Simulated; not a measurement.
A starting guess for GaGeO$_{3}$:

```xyz
5
Lattice="3.7341 0.0000 0.0000 0.0000 3.7341 0.0000 0.0000 0.0000 4.1252" Properties=species:S:1:pos:R:3 pbc="T T T"
Ga     1.8671     1.8671     2.4030
Ge     0.0000     0.0000     0.5098
O      0.0000     1.8671     2.0385
O      1.8671     0.0000     2.0385
O      1.8671     1.8671     4.1078
```

Q: What pressure and largest force component does LDA (plane waves, PAW) find here?

A: -4.8 GPa and 3.84 eV/Å.

Q: Cell and atoms are relaxed under the start's symmetry. What changes?

A: The volume shrinks by 2.9 % and the energy changes by -400 meV/atom; space group P4mm. Structure at the end of this first relaxation, on a coarse k-mesh:
```xyz
5
Lattice="3.4518 0.0000 0.0000 0.0000 3.4518 0.0000 0.0000 0.0000 4.6885" Properties=species:S:1:pos:R:3 pbc="T T T"
Ga     1.7259     1.7259     2.8804
Ge     0.0000     0.0000     0.9809
O      0.0000     1.7259     2.0439
O      1.7259     0.0000     2.0439
O      1.7259     1.7259     4.6639
```

The start of the workflow was typed in or built on a structure type; neither database checked (COD, Materials Project) lists it. Whether it is the stable phase at ambient conditions was not checked. The cell was relaxed with LDA under the symmetry of its start; whether a distortion lowers the energy is not shown. No starting moments were set, though the cell has an odd number of electrons (45 valence electrons); magnetic states were not compared.

Potentials: the earlier of the program's two PAW sets. The files were generated under PBE; for other functionals the program regenerates the frozen cores, and for LDA and PBEsol the local potential too.
